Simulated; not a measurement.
The relaxed structure here is a generated cell of Cu: the first start was made by placing the elements on the sites of a structure type, and the end was not matched to a known phase here, so it may be hypothetical. Known forms of Cu include space group No. 225.

One stationary structure of Cu. Space group Fmmm (No. 69). All values below come from PBE (plane waves to 420 eV, PAW, scalar-relativistic).

Space group Fmmm (No. 69); a = 2.563 Å, b = 4.283 Å, c = 9.168 Å, α = 90.00°, β = 90.00°, γ = 90.00°

| atom | site | symmetry | x | y | z |
|---|---|---|---|---|---|
| Cu | 8i | mm2 | 0.0000 | 0.0000 | 0.1324 |
(The calculation used a cell of 2 atoms; values per cell refer to that cell.)

Volume per atom: 12.58 Å³
Band gap: zero (metallic)
Density of states at the Fermi level: about 0.29 states/eV/atom (0.05 eV Fermi–Dirac broadening, 21×21×21 k-mesh)
Shortest distances: Cu–Cu 2.43 Å
k-mesh: 21×21×21

No spin polarisation in the result.

The run could not lose the symmetry of its start: the end is stationary, and may be a saddle point rather than a minimum.
